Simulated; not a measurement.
CoO (NiAs type, P6_3/mmc), r²SCAN in a plane-wave PAW code, all energies at zero smearing, with the estimated change up to a 700 eV cutoff added, with one set of potentials and settings (totals compare only within such a set). Cell of 4 atoms (2 Co, 2 O): -11399.094 eV.

```tsv
element	reference phase	E (eV/atom)
Co	Fm-3m, 1 atoms in the cell, spin-polarised	-5131.5563
O	C2/m, 4 atoms in the cell, spin-polarised	-566.0346
```

Formation energy per atom, worked out: (-11399.094 − 2×(-5131.5563) − 2×(-566.0346))/4 = -0.978 eV/atom (-94 kJ per mol of atoms), at 0 K, without zero-point energy or fitted corrections.

The start of the workflow was typed in or built on a structure type; neither database checked (COD, Materials Project) lists it. It is not the phase usual at ambient conditions (space group No. 225). Symmetry was held in the r²SCAN relaxation, as lowered by the spin order; its stability against distortions is not shown here. The final state is antiferromagnetic, chosen from 5 collinear starts compared on coarse meshes (ties went to the first, and starts can fall back to one state), not a proven ground state. Other orbital occupations within this spin state were not tried. No Hubbard U is applied. The references are the lowest solids computed at this level, not always the standard phases (solids in place of the gases).

Potentials: the earlier of the program's two PAW sets. The files were generated under PBE; for other functionals the program regenerates the frozen cores, and for LDA and PBEsol the local potential too.
